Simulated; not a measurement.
CaO (zinc blende, F-43m) at seven volumes, the unnamed program at the PBE level (PAW), scaled uniformly. One row is withheld.

```json
[
 {"V (Å³/atom)": "16.399", "P (GPa)": "8.68", "gap on the k-mesh (eV)": "3.63"},
 {"V (Å³/atom)": "16.939", "P (GPa)": "5.33", "gap on the k-mesh (eV)": "3.52"},
 {"V (Å³/atom)": "17.480", "P (GPa)": "2.47", "gap on the k-mesh (eV)": "3.40"},
 {"V (Å³/atom)": "18.021", "P (GPa)": "0.01", "gap on the k-mesh (eV)": "3.30"},
 {"V (Å³/atom)": "18.561", "P (GPa)": "-2.10", "gap on the k-mesh (eV)": "3.19"},
 {"V (Å³/atom)": "19.102", "P (GPa)": "-3.91", "gap on the k-mesh (eV)": "3.09"},
 {"V (Å³/atom)": "19.643", "P (GPa)": "?", "gap on the k-mesh (eV)": "?"}
]
```

Task: Fit the shown pressures and predict the withheld one.

Result: P = (3/2)B₀(x^(7/2) − x^(5/2))[1 + (3/4)(B′ − 4)(x − 1)] with x = (V₀/V)^(2/3). Least squares on the six rows gives V₀ = 18.023 Å³/atom, B₀ = 75.7 GPa, B′ = 4.09. At V = 19.643, x = 0.9442 and P = -5.47 GPa. The run itself gave -5.47 GPa.

Task: Do the same for the gap.

Result: A parabola in y = ln(V/V₀) gives E_g = 3.30 + (-3.6)y + (0)y² eV; at y = 0.0861 that is 2.99 eV. The run gave 3.00 eV.

The start of the workflow was typed in or built on a structure type; neither database checked (COD, Materials Project) lists it. It is not the phase usual at ambient conditions (space group No. 225). Symmetry was held in the PBE relaxation; its stability against distortions is not shown here.

Potentials: the later of the program's two PAW sets.
